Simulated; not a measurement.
Ta2SiN in space group P6_3/mmc (No. 194; Si on 2d, Ta on 4f, N on 2a), PBEsol in a plane-wave PAW code, all energies at zero smearing, with the estimated change up to a 700 eV cutoff added, with one set of potentials and settings (totals compare only within such a set). Cell of 8 atoms (2 Si, 4 Ta, 2 N): -41235.274 eV.

```csv
element,reference phase,E (eV/atom)
Si,"Fd-3m, 2 atoms in the cell",-621.4938
Ta,"Im-3m, 1 atoms in the cell",-9807.4091
N,"Pa-3, 8 atoms in the cell",-378.4910
```

Formation energy per atom, worked out: (-41235.274 − 2×(-621.4938) − 4×(-9807.4091) − 2×(-378.4910))/8 = -0.709 eV/atom (-68 kJ per mol of atoms), at 0 K, without zero-point energy or fitted corrections.

The start of the workflow was typed in or built on a structure type; neither database checked (COD, Materials Project) lists it. Its standing as an ambient phase is unchecked. The PBEsol relaxation kept the symmetry of its start; whether a distortion lowers the energy is not shown. The run is not spin-polarised. The references are the lowest solids computed at this level, not always the standard phases (solids in place of the gases). Spin–orbit coupling is left out wherever it is not named.

Potentials: the earlier of the program's two PAW sets. The files were generated under PBE; for other functionals the program regenerates the frozen cores, and for LDA and PBEsol the local potential too.
